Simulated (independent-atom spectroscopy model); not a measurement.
# NdMg₃: neutron scattering length density

Material: NdMg₃, density 3.574 g/cm³ (from a cell in the Crystallography Open Database). Calculated from tabulated bound coherent scattering lengths (real part) and cross sections, with absorption scaled as 1/v; nuclear scattering only.

Wavelength 2.5 Å.

* Scattering length density: 2.36 × 10⁻⁶ Å⁻²
* Critical q: 0.0109 Å⁻¹
* Absorption coefficient: 0.698 cm⁻¹
* Incoherent coefficient: 0.0935 cm⁻¹
* N × coherent cross section (no crystal structure): 0.182 cm⁻¹
* 1/e length, absorption and incoherent: 12.6 mm
* X-ray scattering length density at Cu Kα (rₑNΣf₁, Henke): 26.1 × 10⁻⁶ Å⁻²
